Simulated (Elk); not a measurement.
MnCo (Pm-3m): Kerr rotation and ellipticity

```
Mn Co
1.0
     2.85360    0.00000    0.00000
     0.00000    2.85360    0.00000
     0.00000    0.00000    2.85360
Mn Co
1 1
Direct
  0.00000 0.00000 0.00000
  0.50000 0.50000 0.50000
```

The source of the geometry is a structure from the Materials Project; atoms and cell stay fixed.

Functional, mesh and filling: LDA, 12×12×12 k mesh, Fermi–Dirac smearing of 0.1 eV. Elk is version 11.2.3 with local patches, all-electron APW+lo. Site moments are integrated in spheres about the atoms. Seed fields start moments on Mn1↑, Co2↑.

Spin–orbit coupling is on, with moments along z. The ground state is converged again, to looser thresholds, on a 18×18×18 mesh, where the moments are read and the optical conductivity of independent particles is summed with a Lorentzian width of 0.2 eV and a Drude term of the same width. θ + iε = −σxy/(σxx √(1 + 4πiσxx/ω)) for light along z, polarised along x, and the spin magnetisation along +z, which has the majority spins' angular momentum along −z.

| ħω (eV) | rotation θ (°) | ellipticity ε (°) | Re σxx (10¹⁵ s⁻¹) | ω Im σxy (10³⁰ s⁻²) |
| --- | --- | --- | --- | --- |
| 0.30 | -0.004 | +0.041 | 8.21 | +0.019 |
| 0.50 | -0.022 | +0.080 | 5.69 | +0.037 |
| 0.70 | -0.057 | +0.100 | 5.11 | +0.046 |
| 0.90 | -0.101 | +0.102 | 5.01 | +0.056 |
| 1.10 | -0.126 | +0.063 | 5.25 | +0.068 |
| 1.30 | -0.092 | +0.056 | 6.00 | +0.034 |
| 1.50 | -0.099 | +0.093 | 6.88 | +0.015 |
| 1.70 | -0.138 | +0.111 | 7.24 | +0.082 |
| 1.90 | -0.163 | +0.088 | 7.54 | +0.182 |
| 2.10 | -0.190 | +0.091 | 7.80 | +0.298 |
| 2.29 | -0.223 | +0.050 | 7.81 | +0.483 |
| 2.49 | -0.205 | 0.000 | 7.74 | +0.541 |
| 2.69 | -0.171 | +0.011 | 7.66 | +0.486 |
| 2.89 | -0.183 | +0.011 | 7.24 | +0.538 |
| 3.09 | -0.180 | +0.017 | 6.68 | +0.514 |
| 3.29 | -0.197 | +0.016 | 6.40 | +0.561 |
| 3.49 | -0.206 | -0.004 | 6.19 | +0.592 |
| 3.69 | -0.202 | -0.016 | 5.70 | +0.560 |
| 3.89 | -0.193 | -0.024 | 4.94 | +0.461 |
| 4.09 | -0.198 | -0.022 | 4.36 | +0.415 |
| 4.29 | -0.202 | -0.030 | 3.97 | +0.375 |
| 4.49 | -0.199 | -0.038 | 3.67 | +0.328 |
| 4.69 | -0.194 | -0.044 | 3.50 | +0.298 |
| 4.89 | -0.196 | -0.016 | 3.33 | +0.306 |
| 5.09 | -0.242 | -0.024 | 3.18 | +0.350 |
| 5.29 | -0.275 | -0.054 | 3.25 | +0.393 |
| 5.49 | -0.295 | -0.109 | 3.40 | +0.431 |
| 5.69 | -0.283 | -0.162 | 3.17 | +0.350 |
| 5.89 | -0.275 | -0.219 | 2.94 | +0.280 |
| 6.09 | -0.251 | -0.294 | 2.94 | +0.235 |
| 6.29 | -0.148 | -0.405 | 2.94 | +0.089 |
| 6.49 | +0.065 | -0.388 | 3.17 | -0.134 |
| 6.68 | +0.150 | -0.222 | 3.56 | -0.283 |
| 6.88 | +0.127 | -0.115 | 3.37 | -0.265 |

Q: What spin and orbital moments go with this spectrum?

A: Site moments (μB): Mn1 2.64, Co2 1.29. Cell moment 3.99 μB. Orbital moments in the spheres (μB, signed like the spin moments): Mn1 +0.012, Co2 +0.044.

Elk makes no search for lower states. An unnamed-code run of the same cell ends with similar spin moments, but no second code checked the orbital moments or the optical spectrum, which moves with the basis, the empty states and the mesh. These are results for the start and cell typed. The real compound can order otherwise, in a larger cell, or not at all, since semilocal functionals at zero temperature often overstate magnetism.

Time and hardware: the Elk run behind this (2 atoms in its input) took 15 min (wall time) on 2 threads of Intel Xeon Platinum 8259CL (Skylake/Cascade Lake). Launch command: `OMP_NUM_THREADS=2 elk`. The host was shared, so the time is rough.
